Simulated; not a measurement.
The cell whose phonons are given is a generated cell of P2W: the first start was made by placing the elements on the sites of a structure type, and the end was not matched to a known phase here, so it may be hypothetical.

Phonons of a relaxed structure of P$_{2}$W by density-functional perturbation theory (low response-accuracy setting, no LO–TO term) at Γ and zone-boundary points with q components 0 or ½ of the primitive reciprocal vectors. All values below come from PBEsol (plane waves to 420 eV, PAW, scalar-relativistic). Γ-centred k-mesh 8×8×16, Fermi–Dirac smearing 0.05 eV. The values are rounded to 5 cm⁻¹; in metals and narrow-gap cells they move by 10 % and more with mesh and smearing.

```xyz
6
Lattice="6.0179 0.0000 0.0000 0.0000 6.0179 0.0000 0.0000 0.0000 3.0453" Properties=species:S:1:pos:R:3 pbc="T T T"
W      3.0089     3.0089     1.5227
W      0.0000     0.0000     0.0000
P      4.7331     4.7331     1.5227
P      1.7241     4.2938     0.0000
P      4.2938     1.7241     0.0000
P      1.2848     1.2848     1.5227
```

Space group P4₂/mnm (No. 136).

```json
[
 {"q": "Γ", "wavenumbers (cm⁻¹; i marks imaginary)": "0 (×3), 100, 120, 180 (×2), 205, 220 (×2), 225 (×2), 280 (×2), 415 (×2), 445, 495"},
 {"q": "X (½, 0, 0)", "wavenumbers (cm⁻¹; i marks imaginary)": "80 (×2), 115 (×2), 125 (×2), 185 (×2), 215 (×2), 230 (×2), 275 (×2), 420 (×2), 460 (×2)"},
 {"q": "M (½, ½, 0)", "wavenumbers (cm⁻¹; i marks imaginary)": "30 (×2), 85 (×2), 160 (×4), 220 (×2), 250 (×2), 275 (×2), 410 (×2), 480 (×2)"},
 {"q": "Z (0, 0, ½)", "wavenumbers (cm⁻¹; i marks imaginary)": "110 (×2), 130 (×2), 145 (×2), 200 (×2), 205 (×2), 315 (×2), 370 (×2), 420 (×2), 460 (×2)"}
]
```

No instability shows at these points (nothing beyond 15i cm⁻¹, the threshold used here). Other wavevectors were not sampled, so this does not prove stability.

No spin polarisation in the result.
